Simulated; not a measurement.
**Al5BN6 and its competing phases**

These are results of an electronic-structure code, DFT PBE, scalar-relativistic, plane waves, PAW, not measurements. All cells share a 420 eV cutoff and Γ-centred k meshes spaced at most about 0.3 Å⁻¹ (2π included). No spin polarisation.

The zero of energy is the elements' standard structures at the same level (N₂ as a molecule); no fitted shifts are applied.

These are static total energies at zero pressure. Weakly bound directions are ill-defined at this level, which has no dispersion term (BN P6_3/mmc).

The competitors are the elements and 6 reference phases of this chemical system (from databases or known types, among them AlBN2, AlN, B13N2, BN), relaxed at the same level; other known phases may be missing.

The candidate was reached from: Al and B ordered on rock salt sites.

```
CELL_PARAMETERS angstrom
2.80580 0.00000 0.00000
0.00000 4.04138 0.00000
0.00000 0.00000 8.44716
ATOMIC_POSITIONS crystal
Al 0.00000 0.00000 0.82876
Al 0.50000 0.50000 0.00000
Al 0.00000 0.00000 0.17124
Al 0.50000 0.50000 0.34194
Al 0.50000 0.50000 0.65806
B 0.00000 0.00000 0.50000
N 0.00000 0.50000 0.16943
N 0.50000 0.00000 0.35083
N 0.00000 0.50000 0.50000
N 0.50000 0.00000 0.64917
N 0.00000 0.50000 0.83057
N 0.50000 0.00000 0.00000
```

The lowest competing mixture at this composition:

| phase | space group | source | share of atoms | ΔE_f (eV/atom) |
| --- | --- | --- | --- | --- |
| AlN | P6_3mc (No. 186) | COD | 0.8333 | -1.368 |
| BN | P6_3/mmc (No. 194) | Materials Project | 0.1667 | -1.252 |

Question: What are the hull's energy here, the candidate's formation energy and its margin?

Answer: The hull lies at -1.349 eV/atom, the weighted sum of the last column. The candidate has -0.803 eV/atom, which is 0.55 eV/atom above it. The candidate matches no cell in the subsets of the Crystallography Open Database and the Materials Project at hand. A phase this far over the hull is unlikely to be made.
